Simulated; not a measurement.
A relaxed structure of C. Space group P6₃/mmc (No. 194), AFLOW prototype A_hP6_194_h (as in C). Level of theory: PBEsol (plane waves to 420 eV, PAW, scalar-relativistic).

```cif
data_C6
_chemical_formula_sum 'C6'
_space_group_name_H-M_alt 'P63/mmc'
_space_group_IT_number 194
_space_group_name_Hall '-P 6c 2c'
_cell_length_a 4.43561
_cell_length_b 4.43561
_cell_length_c 2.51942
_cell_angle_alpha 90.000
_cell_angle_beta 90.000
_cell_angle_gamma 120.000
loop_
_atom_site_label
_atom_site_type_symbol
_atom_site_symmetry_multiplicity
_atom_site_Wyckoff_symbol
_atom_site_fract_x
_atom_site_fract_y
_atom_site_fract_z
_atom_site_occupancy
C1 C 6 h 0.10405 0.55202 0.25000 1
```

- Volume per atom: 7.15 Å³
- Band gap: 2.24 eV, direct at Γ (no spin-orbit coupling)
- Shortest distances: C–C 1.49 Å
- k-mesh: 9×9×13

Band energies at high-symmetry points (eV from the VBM; labels of this space group; no spin-orbit coupling), from −5 eV up to 3.8 eV:

| point | energies |
|---|---|
| Γ | -3.69 -3.69 0.00 0.00 2.24 3.38 3.65 |
| M | -3.72 -1.76 |
| K | -3.74 -3.48 |
| A | – |
| L | -4.26 -4.26 |
| H | -4.51 -4.51 |

No spin polarisation in the result.

The run could not lose the symmetry of its start; a randomly shaken copy of 12 atoms returns to this structure.

The relaxed structure here is a generated cell of C: the first start was made by placing the elements on the sites of a structure type, and the end was not matched to a known phase here, so it may be hypothetical. A known form of C has the same space group but another cell.
